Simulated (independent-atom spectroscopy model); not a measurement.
X-ray reflectivity of CdTe / Al₂O₃

Model calculation of the specular X-ray reflectivity by Parratt recursion with Névot-Croce roughness and Henke factors; no beam divergence or background; θ is the grazing angle of incidence, not 2θ. Photon energy 8047.8 eV; layers from the top.

```
layer  density (g/cm³)  thickness (nm)  roughness of its top (nm)
 CdTe             5.16            7.94                       0.99
Al₂O₃             3.95       substrate                       0.24
```

(θ (°), log₁₀ R): (0.100, -0.04), (0.150, -0.06), (0.200, -0.09), (0.250, -0.14), (0.300, -0.64), (0.350, -1.07), (0.400, -1.37), (0.450, -1.65), (0.500, -1.95), (0.550, -2.27), (0.600, -2.60), (0.650, -2.91), (0.700, -3.16), (0.750, -3.30), (0.800, -3.36), (0.850, -3.43), (0.900, -3.52), (0.950, -3.66), (1.000, -3.85), (1.050, -4.10), (1.100, -4.43), (1.150, -4.85), (1.200, -5.34), (1.250, -5.49), (1.300, -5.29), (1.350, -5.14), (1.400, -5.10), (1.450, -5.14), (1.500, -5.25), (1.550, -5.43), (1.600, -5.69), (1.650, -6.02), (1.700, -6.42), (1.750, -6.65), (1.800, -6.53), (1.850, -6.37), (1.900, -6.28), (1.950, -6.25), (2.000, -6.28), (2.050, -6.36), (2.100, -6.45), (2.150, -6.56), (2.200, -6.65), (2.250, -6.73), (2.300, -6.78), (2.350, -6.82), (2.400, -6.85), (2.450, -6.88), (2.500, -6.92), (2.550, -6.96), (2.600, -7.01), (2.650, -7.06), (2.700, -7.11), (2.750, -7.16), (2.800, -7.21), (2.850, -7.25), (2.900, -7.30), (2.950, -7.34), (3.000, -7.38), (3.050, -7.43)

The reflectivity stays below one half from 0.3° on. Away from its ends the grid shows 2 minima deeper than 0.02 in log₁₀ R, and log₁₀ R is -7.4 at 3.05°.
